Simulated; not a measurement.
TiO$_{2}$:
```
CELL_PARAMETERS angstrom
      5.97534     0.00000     0.00000
      0.00000     3.77137     0.00000
      0.00000     0.00000     9.04454
ATOMIC_POSITIONS crystal
  Ti 0.49467 0.25000 0.86395
  Ti 0.50533 0.75000 0.13605
  Ti 0.00533 0.75000 0.36395
  Ti 0.99467 0.25000 0.63605
  O  0.46752 0.75000 0.91740
  O  0.53248 0.25000 0.08260
  O  0.03248 0.25000 0.41740
  O  0.96752 0.75000 0.58260
  O  0.74792 0.25000 0.75930
  O  0.25208 0.75000 0.24070
  O  0.75208 0.75000 0.25930
  O  0.24792 0.25000 0.74070
```

Relaxed with PBE. Special points in fractions of this cell's reciprocal vectors: Γ (0.000, 0.000, 0.000); X (0.500, 0.000, 0.000); S (0.500, 0.500, 0.000); Y (0.000, 0.500, 0.000); Z (0.000, 0.000, 0.500); U (0.500, 0.000, 0.500); R (0.500, 0.500, 0.500); T (0.000, 0.500, 0.500).

List the band energies nearest the valence-band maximum at these points for PBE in a plane-wave PAW code.

In eV from the valence-band maximum; about four levels below and three above (degenerate sets whole), none deeper than 8.9 eV; points with the same levels are listed once.

```tsv
k	below	above
Γ	-0.49 -0.46 -0.25 -0.24	2.95 3.07 3.59
X	-0.54 -0.54 -0.40 -0.40	3.47 3.47 3.50 3.50
S	-0.42 -0.42 -0.42 -0.42	3.73 3.73 3.73 3.73
Y	-0.55 -0.55 -0.16 -0.16	3.51 3.51 3.51 3.51
Z	-0.58 -0.58 -0.22 -0.22	3.01 3.01 3.70 3.70
U	-0.55 -0.55 -0.42 -0.42	3.40 3.40 3.59 3.59
R	-0.26 -0.26 -0.26 -0.26	3.68 3.68 3.68 3.68
T	-0.60 -0.60 -0.04 -0.04	3.22 3.22 3.82 3.82
```

Space group Pnma. The first step of the workflow began from a Materials Project structure, measured or hypothetical; the Crystallography Open Database files this formula in space group No. 62, but the cells were not matched. It is not the phase usual at ambient conditions (space group No. 61, 136, 141). The PBE relaxation kept the symmetry of its start; phonons on a q-mesh show no instability. No spin polarisation was allowed.

Potentials: the later of the program's two PAW sets.
